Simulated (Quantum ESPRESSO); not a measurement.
```
GaAlN2
1.0
    3.05225     0.00000     0.00000
   -1.52613     2.64333     0.00000
    0.00000     0.00000     4.94528
N Al Ga
2 1 1
Cartesian
  1.52613   0.88111   0.55500
  0.00000   0.00000   3.10308
  0.00000   0.00000   4.94498
  1.52613   0.88111   2.45653
```

The PBEsol cell relaxed from Materials Project entry mp-1228894 was given an isotropic strain of -3 % on all lattice vectors, and the atoms were relaxed again.

Task: What does PBE (stringent potentials; pw.x of Quantum ESPRESSO, ONCV potentials, without SOC) give for the electronic structure near the Fermi level?

Result: The PBE gap is direct, 3.57 eV at Γ. Spin-orbit splittings are left out.

The structure is a Materials Project entry; no match was found in the copy of COD used, and its stability was not checked.
